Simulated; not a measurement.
C (diamond, space group No. 227) at seven volumes, DFT-PBEsol with PAW potentials, scaled uniformly. One row is withheld.

| V (Å³/atom) | P (GPa) | gap on the k-mesh (eV) |
|---|---|---|
| 5.105 | 50.39 | 4.26 |
| 5.273 | 31.18 | 4.18 |
| 5.441 | 14.49 | 4.11 |
| 5.610 | 0.01 | 4.04 |
| 5.778 | ? | ? |
| 5.946 | -23.53 | 3.92 |
| 6.114 | -33.04 | 3.86 |

### Question
Fit the shown pressures and predict the withheld one.

### Answer
Third-order Birch–Murnaghan: P = (3/2)B₀(x^(7/2) − x^(5/2))[1 + (3/4)(B′ − 4)(x − 1)] with x = (V₀/V)^(2/3). Least squares on the six rows gives V₀ = 5.610 Å³/atom, B₀ = 449.7 GPa, B′ = 3.67. At V = 5.778, x = 0.9805 and P = -12.57 GPa. The run itself gave -12.59 GPa.

### Question
Do the same for the gap.

### Answer
A parabola in y = ln(V/V₀) gives E_g = 4.04 + (-2.2)y + (1)y² eV; at y = 0.0295 that is 3.98 eV. The run gave 3.98 eV.

Space group Fd-3m (diamond). The cell was relaxed with PBEsol under the symmetry of its start.

Potentials: the earlier of the program's two PAW sets. The files were generated under PBE; for other functionals the program regenerates the frozen cores, and for LDA and PBEsol the local potential too.
